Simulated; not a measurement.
A starting guess for YGe2:

```xyz
6
Lattice="-4.1288 4.1288 3.3221 4.1288 -4.1288 3.3221 4.1288 4.1288 -3.3221" Properties=species:S:1:pos:R:3 pbc="T T T"
Ge     1.3047     5.4334     0.0000
Ge     1.3047     2.8241     3.3221
Ge     2.8241     1.3047     0.0000
Ge     2.8241    -1.3047     3.3221
Y      0.0000     0.0000     1.6611
Y      0.0000     0.0000     4.9832
```

Problem. What pressure and largest force component does r²SCAN in a plane-wave PAW code find here?

Solution. -10.3 GPa and 0.41 eV/Å.

Problem. Cell and atoms are relaxed under the start's symmetry. What changes?

Solution. The volume shrinks by 38.4 % and the energy changes by -1382 meV/atom; space group P4/mmm (from I4/mcm). Structure at the end of this first relaxation, on a coarse k-mesh:
```xyz
6
Lattice="-2.7959 2.7959 4.4621 2.7959 -2.7959 4.4621 2.7959 2.7959 -4.4621" Properties=species:S:1:pos:R:3 pbc="T T T"
Ge     1.3979     4.1939     0.0000
Ge     1.3979     1.3980     4.4621
Ge     1.3980     1.3979     0.0000
Ge     1.3980    -1.3979     4.4621
Y      0.0000     0.0000     2.2311
Y      0.0000     0.0000     6.6932
```

A made-up cell: these elements were put on the sites of a structure type; neither database checked (COD, Materials Project) lists it. Whether it is the stable phase at ambient conditions was not checked. The cell was relaxed with r²SCAN under the symmetry of its start; its stability against distortions is not shown here. The run is not spin-polarised.

Potentials: the later of the program's two PAW sets.
